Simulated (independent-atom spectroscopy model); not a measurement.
## Photoelectron survey of Ca₅P₈

Material: Ca₅P₈, density 2.54 g/cm³ (from a DFT-relaxed cell). Peak areas are calculated for a homogeneous solid (computed cross sections, dipole angular factors, TPP-2M paths, tabulated binding energies of the elements, no chemical shifts). The TPP-2M gap parameter is set to 0, which shortens the paths if the solid is an insulator. The tabulated P 2p energy lies about 5 eV above that of elemental phosphorus, near the values of phosphates. Listed are full shells bound by more than 14 eV, with kinetic energy above 150 eV and area above 1 % of the strongest (a doublet is listed only if both partners pass the cuts on binding and kinetic energy, and then whole if its stronger partner passes 1 %); Auger lines and the 2s levels of N, O and F are left out, and shallow levels are bands in real solids.

Input settings:

```yaml
task: "xps"
elements: ["Ca", "P"]
counts: [5, 8]
density: 2.54   # g/cm^3
photon_energy: 1486.7   # eV
source_analyser_angle: 90   # deg
valence_electrons: 50
tpp_gap_parameter: 0.0   # eV
```

Conditions: photon energy 1486.7 eV, 90° between source and analyser.

```
binding energy (eV)  assignment  relative intensity
               16.2        P 3s                 7.3
               25.4       Ca 3p                18.4
               44.3       Ca 3s                14.4
              135.3     P 2p3/2                41.8
              136.2     P 2p1/2                21.3
              189.3        P 2s                71.7
              346.2    Ca 2p3/2               100.0
              349.7    Ca 2p1/2                51.2
              438.4       Ca 2s                83.6
```

Q: How do the shares of the listed intensity compare with the atomic fractions?

A: Ca: 65.3 % of the intensity, 38.5 % of the atoms; P: 34.7 % of the intensity, 61.5 % of the atoms. Subshell cross sections and mean free paths differ from peak to peak.
